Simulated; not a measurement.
**Computed properties of CdTe**

CdTe:
```xyz
4
Lattice="4.5835 0.0000 0.0000 -2.2917 3.9694 0.0000 0.0000 0.0000 7.5153" Properties=species:S:1:pos:R:3 pbc="T T T"
Cd     0.0000     2.6463     0.0021
Cd     2.2917     1.3231     3.7597
Te     0.0000     2.6463     2.8162
Te     2.2917     1.3231     6.5738
```

Space group P6_3mc (No. 186), wurtzite; conventional cell a = b = 4.583 Å, c = 7.515 Å, α = β = 90.00°, γ = 120.00°.

Method: PBEsol in a plane-wave PAW code. Structure relaxed to zero pressure with the same functional. Other levels are named where they apply.

Cell and energy:

- Volume per atom = 34.18 Å³
- Density = 5.83 g/cm³
- Formation energy from the elements (no fitted shifts) = -0.38 eV/atom

Electronic structure:

Band gap: 0.69 eV (direct)
Valence-band maximum: at Γ
Conduction-band minimum: at Γ
Electron effective mass: 0.056, 0.060, 0.060 mₑ (principal values)
Hole effective mass, band 1 of 2 at the edge: 1.2 along x, 1.2 along z (mₑ)
Hole effective mass, band 2 of 2 at the edge: 0.061 along x, 1.2 along z (mₑ)
Hole effective mass with spin–orbit coupling: 0.071, 0.071, 1.1 mₑ (principal values)
HSE06 gap on the PBEsol cell: 1.66 eV
Gap with spin–orbit coupling: 0.41 eV

Mechanics:

- Bulk modulus (Birch–Murnaghan fit): 41.1 GPa
- Pressure derivative B′: 4.8
- Elastic constants (relaxed ions, GPa): C11 = 60.4, C12 = 34.1, C13 = 27.7, C33 = 70.3, C44 = 11.5
- Mechanical stability: stable (all eigenvalues of C positive)
- Hill bulk and shear moduli: 41.1 and 13.7 GPa
- Young's modulus: 37.0 GPa
- Poisson's ratio: 0.35
- Debye temperature from the elastic constants: 158 K
- Piezoelectric stress constants (proper, relaxed ions, C/m²): e15 = e24 = -0.03, e31 = e32 = -0.07, e33 = 0.05

The workflow started from a Materials Project entry (that database holds measured and hypothetical structures alike); the Crystallography Open Database copy checked does not list it. It is not the phase usual at ambient conditions (space group No. 216). The cell was relaxed with PBEsol under the symmetry of its start; whether a distortion lowers the energy is not shown. Signs of piezoelectric constants follow the polarity of the cell as given. The references are the lowest solids computed at this level, not always the standard phases. Spin–orbit coupling is left out wherever it is not named.

Potentials: the earlier of the program's two PAW sets. The files were generated under PBE; for other functionals the program regenerates the frozen cores, and for LDA and PBEsol the local potential too.
